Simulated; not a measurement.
Input deck for the program, then the block of the output on the nuclei.

The cell is a structure deposited in the COD, relaxed with PBE at fixed cell and then changed (z compressed by 2 %, ions relaxed).

```yaml
crystal:
  lattice:
    - [2.9670011375, 0.0, 0.0]
    - [-1.4835005688, 2.5694983581, 0.0]
    - [0.0, 0.0, 5.42724]
  atoms:
    - { symbol: Nb, position: [0.3333333333, 0.6666666667, 0.25], spin: 2.0 }
    - { symbol: Nb, position: [0.6666666667, 0.3333333333, 0.75], spin: 2.0 }
    - { symbol: "N", position: [0.0, 0.0, 0.0] }
    - { symbol: "N", position: [0.0, 0.0, 0.5] }
magnetization:
  spin_polarized: true
kpoints:
  mp_grid: { grid: [18, 18, 9] }
scf:
  occupations: { method: fermi_dirac, width: 0.05 }
hamiltonian:
  xc: pbe
  pseudopotentials: { kind: paw }
output:
  forces: true
  stress: true
  populations: true
  efg:
    quadrupole_moments_barn: { Nb: -0.32, "N": 0.02044 }
    contact_densities: true
  write_density: true
  write_potential: true
  elf: true
  volumetric_format: npy
relax:
  f_tol: 0.02
  max_steps: 60
```

```sh
dft run input.yaml --threads 1 --pin off --max-ram 3072MiB --backend cpu --events-out ev --progress --plain --runs-dir out
```

The run relaxes the ions first, and the block belongs to the relaxed positions.

Of the output, the block on the nuclei alone is shown; the set-up, the SCF iterations, energies, forces and stress are cut. One atom of each set with nearly equal values is shown.

```
--- PAW observables at the nuclei: V_zz in 10²¹ V/m², potentials from the cell's mean, atoms counted from 1 ---
  atom   1  Nb V_zz =    +3.625031   η = 0.0000   by run symmetry: allowed   C_q = -28.0489 MHz
            electrostatic potential = -6146.234219 V   contact ρ = 540903.764048 e/Å³   contact ρ_s (e/Å³): all electrons -0.000001, valence +0.000000
  atom   3  N  V_zz =    -1.096317   η = 0.0000   by run symmetry: allowed   C_q = -0.5418 MHz
            electrostatic potential = -526.683508 V   contact ρ = 1414.176046 e/Å³   contact ρ_s (e/Å³): all electrons +0.000001, valence +0.000001
```

The relaxation (1 step) took 19 s of wall time (19 s of CPU time) and 0.64 GiB at its peak, on 1 thread of AMD EPYC 9R14 (Zen 4) (x86_64; 16 cores open to the job, memory cap 3.0 GiB, no GPU), a shared host with a load of 0.5 a core.

The run finds no gap above 0.1 eV (a metal, or nearly one), so the gradients can move by 10 % or more with the k-mesh. Without spin–orbit coupling (the program notes it for Nb) the gradients can shift by some per cent, and by up to a factor of two, as the program warns. At this changed cell the PBE pressure is 13 GPa. The start moments die out, and the run ends without spin.
